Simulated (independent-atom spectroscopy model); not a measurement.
## X-ray reflectivity of BaTiO₃ / In / Si / InP

Calculated: specular X-ray reflectivity by Parratt recursion with Névot-Croce roughness and Henke factors; no beam divergence or background; θ is the grazing angle of incidence, not 2θ. Photon energy 8047.8 eV; layers from the top.

| layer | density (g/cm³) | thickness (nm) | roughness of its top (nm) |
| --- | --- | --- | --- |
| BaTiO₃ | 5.21 | 4.06 | 0.51 |
| In | 6.62 | 3.06 | 0.57 |
| Si | 2.31 | 37.1 | 0.13 |
| InP | 4.81 | substrate | 0.4 |

| θ (°) | log₁₀ R |
| --- | --- |
| 0.07 | -0.02 |
| 0.09 | -0.03 |
| 0.11 | -0.04 |
| 0.13 | -0.04 |
| 0.15 | -0.05 |
| 0.17 | -0.06 |
| 0.19 | -0.08 |
| 0.21 | -0.10 |
| 0.23 | -0.17 |
| 0.25 | -0.14 |
| 0.27 | -0.29 |
| 0.29 | -0.32 |
| 0.31 | -0.31 |
| 0.33 | -0.66 |
| 0.35 | -0.83 |
| 0.37 | -0.64 |
| 0.39 | -0.71 |
| 0.41 | -0.99 |
| 0.43 | -1.24 |
| 0.45 | -1.13 |
| 0.47 | -1.11 |
| 0.49 | -1.32 |
| 0.51 | -1.72 |
| 0.53 | -1.87 |
| 0.55 | -1.74 |
| 0.57 | -1.80 |
| 0.59 | -2.14 |
| 0.61 | -2.91 |
| 0.63 | -3.13 |
| 0.65 | -2.79 |
| 0.67 | -2.93 |
| 0.69 | -3.27 |
| 0.71 | -3.09 |
| 0.73 | -2.98 |
| 0.75 | -3.29 |
| 0.77 | -3.62 |
| 0.79 | -2.90 |
| 0.81 | -2.57 |
| 0.83 | -2.53 |
| 0.85 | -2.72 |
| 0.87 | -2.92 |
| 0.89 | -2.74 |
| 0.91 | -2.53 |
| 0.93 | -2.50 |
| 0.95 | -2.66 |
| 0.97 | -2.90 |
| 0.99 | -2.88 |
| 1.01 | -2.72 |
| 1.03 | -2.69 |
| 1.05 | -2.84 |
| 1.07 | -3.13 |
| 1.09 | -3.28 |
| 1.11 | -3.13 |
| 1.13 | -3.07 |
| 1.15 | -3.22 |
| 1.17 | -3.63 |
| 1.19 | -4.12 |
| 1.21 | -3.90 |
| 1.23 | -3.76 |
| 1.25 | -3.93 |

The reflectivity stays below one half from 0.29° on. Away from its ends the grid shows 11 minima deeper than 0.02 in log₁₀ R, and log₁₀ R is -3.9 at 1.25°.
